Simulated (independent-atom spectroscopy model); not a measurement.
# X-ray reflectivity of SiC / Nb₂O₅ / In / Bi₂Se₃ / Al₂O₃

Simulated: specular X-ray reflectivity by Parratt recursion with Névot-Croce roughness and Henke factors; no beam divergence or background; θ is the grazing angle of incidence, not 2θ. Photon energy 6930.3 eV; layers from the top.

```csv
layer,density (g/cm³),thickness (nm),roughness of its top (nm)
SiC,2.74,3.03,0.86
Nb₂O₅,4.55,3.02,0.2
In,7.2,47.5,0.96
Bi₂Se₃,6.16,1.64,0.13
Al₂O₃,3.95,substrate,0.39
```

(θ (°), log₁₀ R): (0.070, -0.01), (0.090, -0.01), (0.110, -0.01), (0.130, -0.02), (0.150, -0.02), (0.170, -0.02), (0.190, -0.03), (0.210, -0.03), (0.230, -0.04), (0.250, -0.04), (0.270, -0.05), (0.290, -0.06), (0.310, -0.08), (0.330, -0.10), (0.350, -0.12), (0.370, -0.17), (0.390, -0.25), (0.410, -0.40), (0.430, -0.67), (0.450, -0.98), (0.470, -1.27), (0.490, -1.49), (0.510, -1.90), (0.530, -2.07), (0.550, -2.20), (0.570, -2.83), (0.590, -3.27), (0.610, -3.02), (0.630, -3.34), (0.650, -3.70), (0.670, -3.86), (0.690, -4.91), (0.710, -3.45), (0.730, -3.13), (0.750, -3.36), (0.770, -4.22), (0.790, -3.44), (0.810, -3.10), (0.830, -3.23), (0.850, -3.86)

The reflectivity stays below one half from 0.41° on. Away from its ends the grid shows 3 minima deeper than 0.02 in log₁₀ R, and log₁₀ R is -3.9 at 0.85°.
